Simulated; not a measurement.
Here is the system:

IrW:
```
IrW
1.0
    0.00000     2.57353     2.57353
    2.57353     0.00000     2.57353
    2.57353     2.57353     0.00000
Ir W
1 1
Direct
  0.00000   0.00000   0.00000
  0.50000   0.50000   0.50000
```

This is the PBEsol-relaxed structure.

### Question
All from DFT-PBEsol with PAW potentials, unless another level is named. Predict the formation energy from the elements (no fitted shifts).

### Answer
0.90 eV/atom.

### Question
Give the density of states at the Fermi level.

### Answer
0.93 states/eV per atom (mean over ±0.08 eV).

Space group Fm-3m (rock salt). The start of the workflow was typed in or built on a structure type; neither database checked (COD, Materials Project) lists it. COD files the formula under space group No. 51. Whether it is the stable phase at ambient conditions was not checked. The PBEsol relaxation kept the symmetry of its start. At this level the phase is mechanically unstable. No spin polarisation was allowed. Its formation energy is positive at this level, so the cell may be metastable or incomplete. The references are the lowest solids computed at this level, not always the standard phases. Scalar-relativistic: spin–orbit coupling is off unless named, which matters more the heavier the elements.

Potentials: the earlier of the program's two PAW sets. The files were generated under PBE; for other functionals the program regenerates the frozen cores, and for LDA and PBEsol the local potential too.
